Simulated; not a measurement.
## A trial form of Sc₃As

Method: DFT PBE, scalar-relativistic, plane waves, PAW. Cutoff 420 eV, Gaussian smearing, Γ-centred meshes. Cell and atoms relax first on a coarse mesh, the cell is then made exact in the group found at 0.06 to 0.08 Å, and last on a converged mesh; the steps can't lower the symmetry of their start. No spin polarisation.

This trial cell of Sc₃As was written down by chemical analogy (Cmcm, No. 63). Its size is a guess.

```yaml
crystal:
  lattice:
    - [1.67000, -5.38500, 0.00000]
    - [1.67000, 5.38500, 0.00000]
    - [0.00000, 0.00000, 8.40000]
  atoms:
    - { symbol: Sc, position: [0.42620, 0.57380, 0.25000] }
    - { symbol: Sc, position: [0.13450, 0.86550, 0.43800] }
    - { symbol: Sc, position: [0.13450, 0.86550, 0.06200] }
    - { symbol: Sc, position: [0.57380, 0.42620, 0.75000] }
    - { symbol: Sc, position: [0.86550, 0.13450, 0.56200] }
    - { symbol: Sc, position: [0.86550, 0.13450, 0.93800] }
    - { symbol: As, position: [0.74400, 0.25600, 0.25000] }
    - { symbol: As, position: [0.25600, 0.74400, 0.75000] }
```

Formation energies are uncorrected and refer to the elements' standard structures at the same level.

Question: Which structure results?

Answer: The symmetry stays Cmcm (No. 63). The volume per atom grows by 14.6 %, from 18.9 to 21.6 Å³. The shortest distance goes from 2.58 Å (Sc–As) to 2.76 Å (Sc–As). Conventional cell: a = 3.739 Å, b = 11.000 Å, c = 8.423 Å. Around Sc on a site of symmetry m2m lie 2 As at 2.82 Å, 8 Sc at 3.26–3.36 Å, 1 As at 3.39 Å and 4 Sc at 3.66–3.74 Å; Sc on a site of symmetry m is surrounded by 3 As at 2.76–2.85 Å, 8 Sc at 3.17–3.36 Å and 3 Sc at 3.66–3.74 Å; around As lie 8 Sc at 2.76–2.85 Å and 1 Sc at 3.39 Å.

```cif
data_structure
_symmetry_space_group_name_H-M 'Cmcm'
_symmetry_Int_Tables_number 63
_cell_length_a 3.7388
_cell_length_b 10.9999
_cell_length_c 8.4227
_cell_angle_alpha 90.000
_cell_angle_beta 90.000
_cell_angle_gamma 90.000
_cell_volume 346.39
loop_
_atom_site_label
_atom_site_type_symbol
_atom_site_symmetry_multiplicity
_atom_site_Wyckoff_symbol
_atom_site_fract_x
_atom_site_fract_y
_atom_site_fract_z
_atom_site_occupancy
Sc1 Sc 4 c 0.50000 0.06475 0.75000 1
Sc2 Sc 8 f 0.50000 0.36124 0.94836 1
As1 As 4 c 0.00000 0.25672 0.75000 1
```

Question: Give its energy and gap.

Answer:

- Energy over the elements: −0.73 eV/atom
- Gap on the 10×10×4 mesh of the 8-atom cell: 0 eV (a metal)

A negative formation energy is needed for stability but isn't enough: competing phases decide.

The last run used Gaussian smearing of 0.10 eV. The cell is a metal run without spin; a magnetic state may lie lower. The reference form of As is held partly by dispersion forces, which this level lacks. A later test with randomly moved atoms came back to the same energy, though modes that don't fit the test's cell weren't probed.

Wall time of the runs with 8 atoms in the input, where recorded: PBE single point, 39 s; PBE cell relaxation (2 runs), 32 s to 2.5 min each. They ran on one thread of Intel Xeon 6975P-C (Granite Rapids). Launch command: `dft run input.yaml --threads 1 --pin off --max-ram 2560MiB --backend cpu --events-out ev --progress --plain --runs-dir out`. The times give a sense of scale, and aren't a controlled comparison. The hosts were shared with other jobs. The program was a development build.
